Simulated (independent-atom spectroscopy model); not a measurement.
Calculated with the Sherman equation for a thick sample under monochromatic light: primary fluorescence only, ideal detector. Only a fixed set of main lines is modelled (Kα, Kβ; from Sc Lℓ, Lη, Lα, Lβ1-4,6,15, Lγ1-3; from Gd Mα and Mβ, which are rough), and Siegbahn partners within 80 eV are merged at their weighted mean. Lines under 1 keV or 0.3 % are left out. Conditions: 15 keV photons, incidence 90°, take-off 30° from the surface.

Question: Which composition gives this spectrum?

```tsv
energy (keV)	relative intensity
1.902	0.40
2.166	14.2
2.257	5.2
2.329	3.3
2.367	0.43
2.503	3.0
2.660	1.0
2.664	0.41
2.838	100.0
2.990	42.9
3.062	21.6
3.087	0.85
3.172	10.6
3.329	2.3
3.553	2.1
```

A. Nb₂Pd
B. NbPd₃
C. NbPd₂
D. Nb₂Pd₃

Answer: B. Assignments: 1.902 Nb Lℓ, 2.166 Nb Lα1,2, 2.257 Nb Lβ1, 2.329 Nb Lβ3,4, 2.367 Nb Lβ2,15, 2.503 Pd Lℓ, 2.660 Pd Lη, 2.664 Nb Lγ2,3, 2.838 Pd Lα1,2, 2.990 Pd Lβ1, 3.062 Pd Lβ3,4, 3.087 Pd Lβ6, 3.172 Pd Lβ2,15, 3.329 Pd Lγ1, 3.553 Pd Lγ2,3. In a thick sample the intensity ratios also depend on absorption in the matrix, so the composition follows only by matching a full calculation.
